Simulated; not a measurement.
A starting guess for IrW:

```yaml
crystal:
  lattice:
    - [2.73969, 0.00000, 0.00000]
    - [0.00000, 2.73969, 0.00000]
    - [0.00000, 0.00000, 3.79702]
  atoms:
    - { symbol: Ir, position: [0.00000, 0.00000, 0.00000] }
    - { symbol: W, position: [0.50000, 0.50000, 0.50000] }
```

### Question
What pressure does PBEsol (plane waves, PAW) find here?

### Answer
13.0 GPa.

### Question
Cell and atoms are relaxed under the start's symmetry. What changes?

### Answer
The volume grows by 3.3 % and the energy changes by -24 meV/atom; space group P4/mmm. Structure at the end of this first relaxation, on a 12×12×9 k-mesh:
```yaml
crystal:
  lattice:
    - [2.74982, 0.00000, 0.00000]
    - [0.00000, 2.74982, 0.00000]
    - [0.00000, 0.00000, 3.89313]
  atoms:
    - { symbol: Ir, position: [0.00000, 0.00000, 0.00000] }
    - { symbol: W, position: [0.50000, 0.50000, 0.50000] }
```

The start of the workflow was typed in or built on a structure type; neither database checked (COD, Materials Project) lists it. COD files the formula under space group No. 51. Its standing as an ambient phase is unchecked. Symmetry was held in the PBEsol relaxation; its stability against distortions is not shown here. The run is not spin-polarised. Spin–orbit coupling is left out wherever it is not named.

Potentials: the earlier of the program's two PAW sets. The files were generated under PBE; for other functionals the program regenerates the frozen cores, and for LDA and PBEsol the local potential too.
